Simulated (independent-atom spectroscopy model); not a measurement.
Simulated ion backscattering from a thin film (Rutherford cross sections with L'Ecuyer screening, mean atomic weights, no energy loss or resonances); ideal resolution, and atoms about as light as the ion give no peak. Conditions: 1.5 MeV ⁴He ions, scattering angle 120°.

Problem. Which composition gives this spectrum?

```csv
energy (keV),relative intensity
1166,16.8
1262,100.0
```

In this model the signal per atom, relative to the largest, is 0.503 for the peak at 1166, 1.00 for the peak at 1262.

A. Ti₂Ga
B. TiGa₂
C. TiGa₃
D. Ti₃Ga

Solution. C. Assignments: 1166 Ti, 1262 Ga. Intensity over signal per atom gives Ti 16.8/0.503 ≈ 33, Ga 100.0/1.00 ≈ 100, in the ratio 1 : 3.
